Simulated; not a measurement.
The slice is one period of a {110} plane through atoms; its size isn't given.

The numbers are results of r2SCAN (plane waves to 500 eV, PAW, scalar-relativistic), not measurements. Inside the PAW spheres the values are not all-electron values, and peaks at nuclei hang on which shells count as valence.

```
|8888662211001111110011226688|
|7766441100000000000000114466|
|3333110000000000000000001133|
|2222111100000000000000111122|
|3333222211000000000011222233|
|4444443322110000001122334444|
|6666554433110000001133445566|
|8888775544221100112244557788|
|9999886644331111113344668899|
|9999886644331111113344668899|
|9999886644331111113344668899|
|8888775544221100112244557788|
|6666554433110000001133445566|
|4444443322110000001122334444|
|3333222211000000000011222233|
|2222111100000000000000111122|
|3333110000000000000000001133|
|7766441100000000000000114466|
|8888662211001111110011226688|
|9988773311001111110011337788|
```
Scale: ten equal steps from -1.42 (start of '0') to 1.15 (end of '9'), in the order '0123456789'. Values: log₁₀ of the valence density in e/Å³. The map has 14 points along u (two characters each, u = 0 at the left) and 20 along v (v = 0 in the bottom row). The scale is logarithmic, as a density can span decades between atoms and voids.

```
|xxxx8800000000000000000088xx|
|xx88220000000000000000002288|
|0000000000000000000000000000|
|0000000000000000000000000000|
|4444332200000000000000223344|
|8888775533000000000033557788|
|9999887755220000002255778899|
|xx88998877330000003377889988|
|xxxx8899884400000044889988xx|
|xxxx8899885511001155889988xx|
|xxxx8899884400000044889988xx|
|xx88998877330000003377889988|
|9999887755220000002255778899|
|8888775533000000000033557788|
|4444332200000000000000223344|
|0000000000000000000000000000|
|0000000000000000000000000000|
|xx88220000000000000000002288|
|xxxx8800000000000000000088xx|
|xxxx9911000000000000001199xx|
```
Scale: ten equal steps from 0.01 (start of '0') to 0.89 (end of '9'), in the order '0123456789'. Values: electron localisation function (ELF). The map has 14 points along u (two characters each, u = 0 at the left) and 20 along v (v = 0 in the bottom row). Points within 0.4 Å of a nucleus are blanked (x), as the pseudised field means little there.

Question: Which relaxed crystal do these maps come from?
(A) TaN (rock salt)
(B) NaF (rock salt)
(C) hypothetical FeGe (rock salt)
(D) LiF (rock salt)

Answer: D, LiF (rock salt). Atoms on the slice: F at (0.00, 0.50); Li at (0.00, 0.00)

All were relaxed with their symmetry unable to fall. FeGe was placed on the rocksalt prototype; in this space group it isn't among the measured cells at hand, so it is a hypothetical phase, unless it forms under other conditions; the measured ambient cells at hand have space group No. 198. Relaxed FeGe ends ferromagnetic. Spin-orbit coupling is left out. TaN is run without spin polarisation. This is a high-temperature form of TaN. The magnetic order is the one the run started from; other orders were not tried. (This holds for the magnetic or f-shell members.)
